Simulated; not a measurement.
Y$_{2}$CF$_{2}$:
```xyz
5
Lattice="3.5739 0.0000 0.0000 -1.7869 3.0951 0.0000 0.0000 0.0000 36.0000" Properties=species:S:1:pos:R:3 pbc="T T F"
F      0.0000     2.0634    15.4562
Y      1.7869     1.0317    16.6278
C      0.0000     0.0000    18.0000
Y      0.0000     2.0634    19.3722
F      1.7869     1.0317    20.5438
```
Free-standing layer in the xy plane with vacuum along z and no interaction between images.

In-plane strain on the PBE-relaxed layer, atoms relaxed; PBE in a plane-wave PAW code. Band edges on the k-mesh, from the upper vacuum level. Strained cells keep their symmetry and size, so buckling under compression is not allowed; words on stability below refer to the unstrained layer.

| strain x / y (%) | ΔE (meV/atom) | tension xx (N/m) | tension yy (N/m) | thickness (Å) | VBM (eV) | CBM (eV) |
|---|---|---|---|---|---|---|
| -4 / -4 | 43.0 | -8.37 | -8.37 | 5.26 | -4.44 | -3.64 |
| -2 / -2 | 10.4 | -3.91 | -3.91 | 5.17 | -4.35 | -3.36 |
| -1 / 0 | 1.0 | -1.52 | -0.35 | 5.11 | -4.25 | -3.19 |
| 0 / 0 | 0.0 | 0.00 | 0.00 | 5.09 | -4.27 | -3.13 |
| 1 / 0 | 1.0 | 1.44 | 0.33 | 5.07 | -4.22 | -3.08 |
| 2 / 2 | 9.6 | 3.37 | 3.37 | 5.01 | -4.20 | -2.94 |
| 4 / 4 | 37.3 | 6.26 | 6.26 | 4.93 | -4.15 | -2.77 |

Space group P-3m1 (M2XT2 MXene (fcc sites)-type). The layer was typed in or built on a layer type; whether it exists free-standing was not checked. The cell was relaxed with PBE under the symmetry of its start; its stability against distortions is not shown here. No spin polarisation was allowed. Spin–orbit coupling is left out wherever it is not named.

Potentials: the later of the program's two PAW sets.

Edges and masses are those of Kohn–Sham bands, whose gap is no quasiparticle gap.
